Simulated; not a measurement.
PbTe (rock salt)

```xyz
8
Lattice="12.9775 0.0000 0.0000 0.0000 4.5893 0.0000 0.0000 0.0000 4.5893" Properties=species:S:1:pos:R:3 pbc="T T T"
Te     8.1110     3.4419     3.4419
Te     4.8666     1.1473     1.1473
Te    11.3553     1.1473     1.1473
Te     1.6222     3.4419     3.4420
Pb    11.3552     3.4419     3.4426
Pb     1.6223     1.1473     1.1467
Pb     8.1111     1.1473     1.1480
Pb     4.8665     3.4419     3.4413
```

E(V) scan at fixed shape, V₀ the volume above. The atoms relax within the cell's symmetry.

Computed with r2SCAN+rVV10 (plane waves to 500 eV, PAW, scalar-relativistic). k mesh 3×7×7 (Γ-centred), Fermi-Dirac smearing 0.05 eV. Compression counts positive. The relaxing atoms change the space group within the scan (Pnma at V/V₀ = 1.100), so nothing is fitted. PbTe was relaxed with its symmetry unable to fall. Spin-orbit coupling is left out, though Pb and Te are heavy. The relaxation of PbTe began in Pnma and ended in this group.

At one point of the scan the stress tensor (GPa) is:

```
   2.57     0.00     0.00
   0.00     2.57     0.00
   0.00     0.00     2.57
```

**Question.** Which point is it?
(A) V/V₀ = 0.950
(B) V/V₀ = 0.933
(C) V/V₀ = 0.967
(D) V/V₀ = 0.983

**Answer.** A, V/V₀ = 0.950

(A scan under strain: stresses follow from slopes of the energy per volume, elastic moduli from its curvatures.)
